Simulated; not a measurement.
Na2S (anti-fluorite, Fm-3m) at seven volumes, DFT-HSE06 with PAW potentials, scaled uniformly. One row is withheld.

| V (Å³/atom) | P (GPa) | gap on the k-mesh (eV) |
|---|---|---|
| 21.046 | 3.47 | 3.87 |
| 21.740 | ? | ? |
| 22.434 | 0.98 | 3.62 |
| 23.127 | 0.00 | 3.51 |
| 23.821 | -0.83 | 3.40 |
| 24.515 | -1.55 | 3.30 |
| 25.209 | -2.15 | 3.20 |

Task: Fit the shown pressures and predict the withheld one.

Result: P = (3/2)B₀(x^(7/2) − x^(5/2))[1 + (3/4)(B′ − 4)(x − 1)] with x = (V₀/V)^(2/3). Least squares on the six rows gives V₀ = 23.128 Å³/atom, B₀ = 30.0 GPa, B′ = 4.28. At V = 21.740, x = 1.0421 and P = 2.12 GPa. The run itself gave 2.12 GPa.

Task: Do the same for the gap.

Result: A parabola in y = ln(V/V₀) gives E_g = 3.51 + (-3.7)y + (1)y² eV; at y = -0.0619 that is 3.74 eV. The run gave 3.74 eV.

Symmetry was held in the HSE06 relaxation.

Potentials: the later of the program's two PAW sets.
